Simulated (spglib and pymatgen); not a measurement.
Cd(GaTe₂)₂: one structure

An unreduced description of a crystal follows.

```
CELL_PARAMETERS angstrom
      3.10926    -3.10926    -5.95529
      3.10926    -3.10926     5.95529
     -3.10926    -3.10926    17.86587
ATOMIC_POSITIONS crystal
  Cd 0.56909 0.56943 0.56955
  Ga 0.06909 0.06943 0.56955
  Ga 0.81909 0.81943 0.06955
  Te 0.23356 0.92302 0.09799
  Te 0.46918 0.14090 0.58761
  Te 0.63018 0.49028 0.04111
  Te 0.94344 0.72352 0.55149
```

Q: Reduce this cell to its standard setting and name the space group.

A: Tetragonal, point group -4, Pearson symbol tI14; the primitive cell holds 7 atoms. Sites, in one of the equivalent choices of origin:

Space group I-4 (No. 82); a = 6.2185 Å, b = 6.2185 Å, c = 11.9106 Å, α = 90.00°, β = 90.00°, γ = 90.00°

```json
[
 {"atom": "Cd", "site": "2a", "symmetry": "-4..", "x": "0.0000", "y": "0.0000", "z": "0.0000"},
 {"atom": "Ga", "site": "2d", "symmetry": "-4..", "x": "0.5000", "y": "0.0000", "z": "0.2500"},
 {"atom": "Ga", "site": "2b", "symmetry": "-4..", "x": "0.0000", "y": "0.0000", "z": "0.5000"},
 {"atom": "Te", "site": "8g", "symmetry": "1", "x": "0.2552", "y": "0.2732", "z": "0.1372"}
]
```

Coordinates from mp-13949 of the Materials Project (computed, not measured). (spglib and pymatgen; tolerance 0.01 Å.)
